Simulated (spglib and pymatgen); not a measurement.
**Mg(AlS$_{2}$)$_{2}$ structure problem**

A powder of Mg(AlS$_{2}$)$_{2}$ is trigonal.

Simulated powder pattern, Mo Kα, λ = 0.71073 Å (kinematic, ideal powder, no thermal factors, no anomalous dispersion; the 18 strongest lines at most, above 1 %, up to 2θ = 45°):

| 2θ (°) | I/Imax (%) |
|---|---|
| 3.14 | 89 |
| 6.29 | 23 |
| 9.44 | 57 |
| 12.73 | 37 |
| 12.86 | 61 |
| 13.73 | 65 |
| 14.67 | 59 |
| 15.22 | 49 |
| 16.48 | 32 |
| 21.12 | 32 |
| 21.98 | 83 |
| 22.06 | 100 |
| 24.04 | 25 |
| 26.52 | 18 |
| 27.22 | 14 |
| 31.34 | 28 |
| 38.65 | 28 |
| 38.70 | 17 |

Assign Miller indices and find the cell.

Centring R, a = b = 3.715 Å, c = 38.883 Å, α = β = 90.00°, γ = 120.00°. Lines: 3.14° (0003), 6.29° (0006), 9.44° (0009), 12.73° (1 0 -1 1), 12.86° (0 1 -1 2), 13.73° (0 1 -1 5), 14.67° (1 0 -1 7), 15.22° (0 1 -1 8), 16.48° (1 0 -1 10), 21.12° (1 0 -1 16), 21.98° (0 1 -1 17), 22.06° (1 1 -2 0), 24.04° (1 1 -2 9), 26.52° (1 0 -1 22), 27.22° (1 1 -2 15), 31.34° (2 0 -2 17), 38.65° (1 2 -3 17), 38.70° (3 0 -3 0). The structure behind the pattern has space group R-3m, hexagonal axes (No. 166); the lines alone need not fix it.

Coordinates from mp-16755 of the Materials Project (computed, not measured). Worked out with spglib and pymatgen to 0.01 Å.
